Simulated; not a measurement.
BN (wurtzite, P6_3mc) at seven volumes, DFT-r²SCAN with PAW potentials, shape and atoms relaxed at each. One row is withheld.

```
V (Å³/atom)  P (GPa)  gap on the k-mesh (eV)
-----------  -------  ----------------------
5.365          43.83                    5.56
5.542              ?                       ?
5.719          12.62                    5.69
5.896           0.01                    5.75
6.073         -10.95                    5.81
6.249         -20.49                    5.85
6.426         -28.78                    5.89
```

### Question
Fit the shown pressures and predict the withheld one.

### Answer
P = (3/2)B₀(x^(7/2) − x^(5/2))[1 + (3/4)(B′ − 4)(x − 1)] with x = (V₀/V)^(2/3). Least squares on the six rows gives V₀ = 5.896 Å³/atom, B₀ = 391 GPa, B′ = 3.63. At V = 5.542, x = 1.0421 and P = 27.08 GPa. The run itself gave 27.12 GPa.

### Question
Do the same for the gap.

### Answer
A parabola in y = ln(V/V₀) gives E_g = 5.75 + (1.8)y + (-2)y² eV; at y = -0.0619 that is 5.63 eV. The run gave 5.63 eV.

The r²SCAN relaxation kept the symmetry of its start.

Potentials: the later of the program's two PAW sets.
